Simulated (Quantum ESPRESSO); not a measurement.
Field gradients of CaZrF6 from a PBE PAW density (pw.x of a modified build of Quantum ESPRESSO, JTH datasets) with the all-electron reconstruction of Petrilli and co-workers. The input of pw.x:

```
&CONTROL
  calculation = 'scf'
  prefix = 'x'
  pseudo_dir = './pseudo'
  outdir = './out'
  tprnfor = .true.
/
&SYSTEM
  ibrav = 0
  nat = 8
  ntyp = 3
  ecutwfc = 45
  ecutrho = 180
  occupations = 'fixed'
  nbnd = 36
/
&ELECTRONS
  conv_thr = 1e-11
/
ATOMIC_SPECIES
Ca 40.078 Ca.GGA_PBE-JTH.UPF
Zr 91.224 Zr.GGA_PBE-JTH.UPF
F 18.998 F.GGA_PBE-JTH.UPF
CELL_PARAMETERS angstrom
   -0.000000000000     4.247008250000     4.311033500000
    4.247008250000    -0.000000000000     4.311033500000
    4.247008250000     4.247008250000     0.000000000000
ATOMIC_POSITIONS crystal
Ca     0.500000000000     0.500000000000     0.500000000000
Zr     0.000000000000    -0.000000000000    -0.000000000000
F      0.762810416500     0.237189583500     0.237189583500
F      0.237189583500     0.762810416500     0.762810416500
F      0.237189583500     0.762810416500     0.237189583500
F      0.762810416500     0.237189583500     0.762810416500
F      0.234975161600     0.234975161600     0.765024838400
F      0.765024838400     0.765024838400     0.234975161600
K_POINTS automatic
5 5 5 0 0 0
```
The cell was made here from a computed Materials Project entry: strained by +1 % along the cube axis and by -0.5 % across it, atoms relaxed (PBE without dispersion, pw.x of Quantum ESPRESSO, symmetry kept). The parent is CaZrF6 in Fm-3m; whether this form has been observed was not checked. Stability against distortions was not tested. The run has no spin polarisation.

Vzz is the sum of three terms, each taken along its main axis: the smooth valence density, the ions (nucleus and frozen core) with the augmentation charges of all other spheres, and the all-electron minus smooth density in the atom's own sphere. The split hangs on the datasets.  Cores are frozen. Against all-electron runs on small test molecules, this scheme's |Vzz| missed by −6 to +4 % (−29 % in KF) on F. Ca, Zr had no test against all-electron runs.

```json
[
 {"site": "Ca (atom 1)", "smooth valence density": "0.028", "ions and other spheres": "-0.028", "own sphere": "___", "Vzz (a.u.)": "___"},
 {"site": "Zr (atom 2)", "smooth valence density": "0.012", "ions and other spheres": "-0.012", "own sphere": "___", "Vzz (a.u.)": "___"},
 {"site": "F1 (atoms 3, 4, 5, 6)", "smooth valence density": "-0.641", "ions and other spheres": "0.736", "own sphere": "___", "Vzz (a.u.)": "___"},
 {"site": "F2 (atoms 7, 8)", "smooth valence density": "-0.617", "ions and other spheres": "0.714", "own sphere": "___", "Vzz (a.u.)": "___"}
]
```

Fill in the missing entries.


- Ca (atom 1), own sphere: 0.105
- Ca (atom 1), Vzz (a.u.): 0.105
- Zr (atom 2), own sphere: 0.084
- Zr (atom 2), Vzz (a.u.): 0.084
- F1 (atoms 3, 4, 5, 6), own sphere: 0.325
- F1 (atoms 3, 4, 5, 6), Vzz (a.u.): 0.420
- F2 (atoms 7, 8), own sphere: 0.355
- F2 (atoms 7, 8), Vzz (a.u.): 0.453
